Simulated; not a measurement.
A relaxation computed with an electronic-structure code, from input to last step.

```yaml
crystal:
  lattice:
    - [5.4779870798, 0.0, 0.0]
    - [0.0, 5.4779870798, 0.0]
    - [0.0, 0.0, 5.4779870798]
  atoms:
    - { symbol: Hf, position: [0.0, 0.5, 0.5] }
    - { symbol: Hf, position: [0.0, 0.5, 0.0] }
    - { symbol: Hf, position: [0.5, 0.0, 0.5] }
    - { symbol: Hf, position: [0.0, 0.0, 0.5] }
    - { symbol: Hf, position: [0.5, 0.0, 0.0] }
    - { symbol: Hf, position: [0.5, 0.5, 0.0] }
    - { symbol: B, position: [0.25, 0.25, 0.25] }
    - { symbol: B, position: [0.25, 0.75, 0.75] }
    - { symbol: B, position: [0.75, 0.75, 0.25] }
    - { symbol: B, position: [0.75, 0.25, 0.75] }
basis:
  ecutwfc: 420
kpoints:
  mp_grid: { grid: [4, 4, 4] }
hamiltonian:
  xc: pbe
scf:
  occupations: { method: gaussian, width: 0.1 }
  lower_state_search: "off"
output:
  forces: true
  stress: true
  eigenvalues: true
relax:
  adjacent_minimum: "off"
  f_tol: 0.04
  max_steps: 70
  cell: { stress_tol: 0.4 }
```

```bash
dft run input.yaml --threads 1 --pin off --max-ram 2560MiB --backend cpu --events-out ev --progress --plain --runs-dir out
```

Method: DFT PBE, scalar-relativistic, plane waves, PAW.

Of 4 frames 4 are shown, positions in Å and forces in eV/Å; the SCF threshold varies from step to step. Steps run on the plane waves of an earlier cell, with a Pulay correction in the pressure. The basis is chosen afresh for the last frame, the zero of the energies, and at times for earlier ones too; energy and pressure step there, also at an unchanged geometry.

```xyz
10
Lattice="5.4780 0.0000 0.0000 0.0000 5.4780 0.0000 0.0000 0.0000 5.4780" Properties=species:S:1:pos:R:3:forces:R:3 pbc="T T T" step=1 free_energy_over_end_meV_per_atom=111.86 pressure_GPa=17.72
Hf    0.0000    2.7390    2.7390    0.0000    0.0000    0.0000
Hf    0.0000    2.7390    0.0000    0.0000    0.0000    0.0000
Hf    2.7390    0.0000    2.7390    0.0000    0.0000    0.0000
Hf    0.0000    0.0000    2.7390    0.0000    0.0000    0.0000
Hf    2.7390    0.0000    0.0000    0.0000    0.0000    0.0000
Hf    2.7390    2.7390    0.0000    0.0000    0.0000    0.0000
B     1.3695    1.3695    1.3695    0.0000    0.0000    0.0000
B     1.3695    4.1085    4.1085    0.0000    0.0000    0.0000
B     4.1085    4.1085    1.3695    0.0000    0.0000    0.0000
B     4.1085    1.3695    4.1085    0.0000    0.0000    0.0000
10
Lattice="5.7450 0.0000 0.0000 0.0000 5.7450 0.0000 0.0000 0.0000 5.7450" Properties=species:S:1:pos:R:3:forces:R:3 pbc="T T T" step=2 free_energy_over_end_meV_per_atom=3.60 pressure_GPa=-1.88
Hf    0.0000    2.8725    2.8725    0.0000    0.0000    0.0000
Hf    0.0000    2.8725    0.0000    0.0000    0.0000    0.0000
Hf    2.8725    0.0000    2.8725    0.0000    0.0000    0.0000
Hf    0.0000    0.0000    2.8725    0.0000    0.0000    0.0000
Hf    2.8725    0.0000    0.0000    0.0000    0.0000    0.0000
Hf    2.8725    2.8725    0.0000    0.0000    0.0000    0.0000
B     1.4363    1.4363    1.4363    0.0000    0.0000    0.0000
B     1.4363    4.3088    4.3088    0.0000    0.0000    0.0000
B     4.3088    4.3088    1.4363    0.0000    0.0000    0.0000
B     4.3088    1.4363    4.3088    0.0000    0.0000    0.0000
10
Lattice="5.7171 0.0000 0.0000 0.0000 5.7171 0.0000 0.0000 0.0000 5.7171" Properties=species:S:1:pos:R:3:forces:R:3 pbc="T T T" step=3 free_energy_over_end_meV_per_atom=1.60 pressure_GPa=-0.25
Hf    0.0000    2.8585    2.8585    0.0000    0.0000    0.0000
Hf    0.0000    2.8585    0.0000    0.0000    0.0000    0.0000
Hf    2.8585    0.0000    2.8585    0.0000    0.0000    0.0000
Hf    0.0000    0.0000    2.8585    0.0000    0.0000    0.0000
Hf    2.8585    0.0000    0.0000    0.0000    0.0000    0.0000
Hf    2.8585    2.8585    0.0000    0.0000    0.0000    0.0000
B     1.4293    1.4293    1.4293    0.0000    0.0000    0.0000
B     1.4293    4.2878    4.2878    0.0000    0.0000    0.0000
B     4.2878    4.2878    1.4293    0.0000    0.0000    0.0000
B     4.2878    1.4293    4.2878    0.0000    0.0000    0.0000
10
Lattice="5.7171 0.0000 0.0000 0.0000 5.7171 0.0000 0.0000 0.0000 5.7171" Properties=species:S:1:pos:R:3:forces:R:3 pbc="T T T" step=4 free_energy_over_end_meV_per_atom=0.00 pressure_GPa=-0.20
Hf    0.0000    2.8585    2.8585    0.0000    0.0000    0.0000
Hf    0.0000    2.8585    0.0000    0.0000    0.0000    0.0000
Hf    2.8585    0.0000    2.8585    0.0000    0.0000    0.0000
Hf    0.0000    0.0000    2.8585    0.0000    0.0000    0.0000
Hf    2.8585    0.0000    0.0000    0.0000    0.0000    0.0000
Hf    2.8585    2.8585    0.0000    0.0000    0.0000    0.0000
B     1.4293    1.4293    1.4293    0.0000    0.0000    0.0000
B     1.4293    4.2878    4.2878    0.0000    0.0000    0.0000
B     4.2878    4.2878    1.4293    0.0000    0.0000    0.0000
B     4.2878    1.4293    4.2878    0.0000    0.0000    0.0000
```

The start puts this composition into another compound's structure type, which needn't suit it. At the end the space group is Pn-3m (tolerance 0.05 Å).

The k mesh is coarse. Spin–orbit coupling is left out, which can shift energies with elements as heavy as these.

Timing: the PBE cell relaxation behind this (10 atoms in its input) took 2 min of wall time on one thread (processor not recorded). The program was a development build.
